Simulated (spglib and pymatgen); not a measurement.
## CdI₂ in P-3m1

Space group P-3m1 (No. 164); a = b = 4.286 Å, c = 29.107 Å, α = β = 90.00°, γ = 120.00°

```csv
atom,site,symmetry,x,y,z
Cd,1a,-3m.,0.0000,0.0000,0.0000
Cd,2d,3m.,0.3333,0.6667,0.2500
Cd,1b,-3m.,0.0000,0.0000,0.5000
I,2c,3m.,0.0000,0.0000,0.3092
I,2d,3m.,0.6667,0.3333,0.4411
I,2d,3m.,0.6667,0.3333,0.1909
I,2d,3m.,0.3333,0.6667,0.0589
```

Problem. How many optical modes are there at Γ, of which symmetry, and which show in IR and Raman spectra?

Solution. Point group -3m, 12 atoms in the primitive cell, 36 modes. Γ = 5A1g + 5Eg + 7A2u + 7Eu. Acoustic: A2u + Eu. IR active: 6A2u + 6Eu. Raman active: 5A1g + 5Eg. Silent: none. (Labels as in phonopy's character tables, standard setting.)

Coordinates from mp-567336 of the Materials Project (computed, not measured). Worked out with spglib and pymatgen to 0.01 Å.
